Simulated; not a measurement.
CaF2:
```cif
data_Ca4F8
_chemical_formula_sum 'Ca4 F8'
_space_group_name_H-M_alt 'P 1'
_space_group_IT_number 1
_cell_length_a 5.92867
_cell_length_b 3.56359
_cell_length_c 6.97369
_cell_angle_alpha 90.000
_cell_angle_beta 90.000
_cell_angle_gamma 90.000
loop_
_space_group_symop_operation_xyz
  'x, y, z'
loop_
_atom_site_label
_atom_site_type_symbol
_atom_site_fract_x
_atom_site_fract_y
_atom_site_fract_z
_atom_site_occupancy
Ca1 Ca 0.24916 0.25000 0.88888 1
Ca2 Ca 0.75084 0.75000 0.11112 1
Ca3 Ca 0.25084 0.75000 0.38888 1
Ca4 Ca 0.74916 0.25000 0.61112 1
F1 F 0.47888 0.25000 0.16458 1
F2 F 0.52112 0.75000 0.83542 1
F3 F 0.02112 0.75000 0.66458 1
F4 F 0.97888 0.25000 0.33542 1
F5 F 0.64269 0.75000 0.42612 1
F6 F 0.35731 0.25000 0.57388 1
F7 F 0.85731 0.25000 0.92612 1
F8 F 0.14269 0.75000 0.07388 1
```

Relaxed with r²SCAN.

### Question
Decompose the optical modes at the zone centre into irreducible representations, and say which are infrared and Raman allowed.

### Answer
Point group mmm: Γ_opt = 6Ag + 3Au + 3B1g + 5B1u + 6B2g + 2B2u + 3B3g + 5B3u. Infrared: B1u, B2u, B3u. Raman: Ag, B1g, B2g, B3g.

### Question
Assign frequencies (DFPT, r²SCAN in a plane-wave PAW code; without the LO–TO term).

### Answer
Au 89, B1u 117, B3u 135, B3g 136, Ag 137, B1g 157, B2u 205, Au 206, B2g 208, Ag 215, B1g 218, Ag 221, B3g 238, B1u 242, Ag 247, B3u 247, B1u 261, B2g 268, B3u 291, B2g 292, Au 308, B3u 312, B2g 322, B2u 325, Ag 347, B3g 353, B1u 356, B2g 356, Ag 357, B1g 359, B1u 372, B2g 399, B3u 426 cm⁻¹.

Subscripts of B labels follow the axes of the standard setting.

Space group Pnma. The first step of the workflow began from a Materials Project structure, measured or hypothetical; the Crystallography Open Database copy checked does not list it. It is not the phase usual at ambient conditions (space group No. 225). The r²SCAN relaxation kept the symmetry of its start; whether a distortion lowers the energy is not shown.

Potentials: the earlier of the program's two PAW sets. The files were generated under PBE; for other functionals the program regenerates the frozen cores, and for LDA and PBEsol the local potential too.
